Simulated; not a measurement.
Given:

AlN:
```xyz
4
Lattice="3.2757 0.0000 0.0000 -1.6379 2.8369 0.0000 0.0000 0.0000 4.1018" Properties=species:S:1:pos:R:3 pbc="T T T"
Al     0.0000     1.8912     3.0763
Al     1.6379     0.9456     1.0254
N      0.0000     1.8912     1.0254
N      1.6379     0.9456     3.0763
```

This is the LDA-relaxed structure.

**Question.** All from DFT-LDA with PAW potentials, unless another level is named. Estimate the Born charges (a third of the trace).

**Answer.** Al +2.73, N -2.73 e.

**Question.** What about the electronic dielectric constant ε∞ (DFPT)?

**Answer.** 4.44 (xx = yy), 4.84 (zz).

**Question.** Predict the static dielectric constant ε0 (ions relaxed, cell fixed).

**Answer.** 8.27 (xx = yy), 38.3 (zz).

Space group P6_3/mmc. The workflow started from a Materials Project entry (that database holds measured and hypothetical structures alike); the Crystallography Open Database copy checked does not list it. It is not the phase usual at ambient conditions (wurtzite, space group No. 186). The LDA relaxation kept the symmetry of its start; phonons on a q-mesh show no instability.

Potentials: the later of the program's two PAW sets.
